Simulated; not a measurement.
MoP (WC type, space group P-6m2)

```xyz
2
Lattice="3.2350 0.0000 0.0000 -1.6175 2.8016 0.0000 0.0000 0.0000 3.1816" Properties=species:S:1:pos:R:3 pbc="T T T"
Mo     0.0000     0.0000     0.0000
P      1.6175     0.9339     1.5908
```

The relaxed cell is deformed in two ways at once: its volume V is scaled, and at that volume it is stretched along z (the c axis of the conventional cell) so that c/a changes. Fractional atomic positions are held.

Computed with r2SCAN (plane waves to 500 eV, PAW, scalar-relativistic). k mesh 17×17×15 (Γ-centred), Fermi-Dirac smearing 0.05 eV. Compression counts positive. With partly filled bands, the response to shear is sensitive to the k mesh, so small differences along c/a are uncertain. MoP is run without spin polarisation. MoP was relaxed with its symmetry unable to fall. The last digit holds for this mesh only.

Changes of σzz (GPa) from the point V/V₀ = 1.000, (c/a)/(c/a)₀ = 1.000 when one coordinate moves alone (two changes are said to add if the coupling is within 5 % of the smaller one, nearly so within 20 %):

```
point                               change
----------------------------------  ------
V/V₀ = 1.000, (c/a)/(c/a)₀ = 0.960   10.01
V/V₀ = 1.000, (c/a)/(c/a)₀ = 0.973    6.61
V/V₀ = 1.000, (c/a)/(c/a)₀ = 0.987    3.25
V/V₀ = 0.960, (c/a)/(c/a)₀ = 1.000   12.14
V/V₀ = 0.973, (c/a)/(c/a)₀ = 1.000    7.80
V/V₀ = 0.987, (c/a)/(c/a)₀ = 1.000    3.76
V/V₀ = 1.013, (c/a)/(c/a)₀ = 1.000   -3.50
V/V₀ = 1.027, (c/a)/(c/a)₀ = 1.000   -6.76
V/V₀ = 1.040, (c/a)/(c/a)₀ = 1.000   -9.80
V/V₀ = 1.000, (c/a)/(c/a)₀ = 1.013   -3.17
V/V₀ = 1.000, (c/a)/(c/a)₀ = 1.027   -6.25
V/V₀ = 1.000, (c/a)/(c/a)₀ = 1.040   -9.25
```

Q: Do the two effects add at V/V₀ = 1.013, (c/a)/(c/a)₀ = 0.973? Give the computed change.

A: The sum of the single changes is -3.50 + (6.61) = 3.11; the calculation gives 2.92, so the coupling contributes -0.19 (under 20 % of the smaller single change, nearly additive).

Q: What is the change at V/V₀ = 1.040, (c/a)/(c/a)₀ = 0.960, where both move, and how far is it from the sum?

A: The sum of the single changes is -9.80 + (10.01) = 0.21; the calculation gives -0.60, so the coupling contributes -0.81 (under 20 % of the smaller single change, nearly additive).

Q: What is the change at V/V₀ = 1.027, (c/a)/(c/a)₀ = 1.027, where both move, and how far is it from the sum?

A: The sum of the single changes is -6.76 + (-6.25) = -13.01; the calculation gives -12.68, so the coupling contributes 0.33 (under 20 % of the smaller single change, nearly additive).

(Under strain, the slope of the energy per volume gives the stress and its curvature an elastic modulus.)
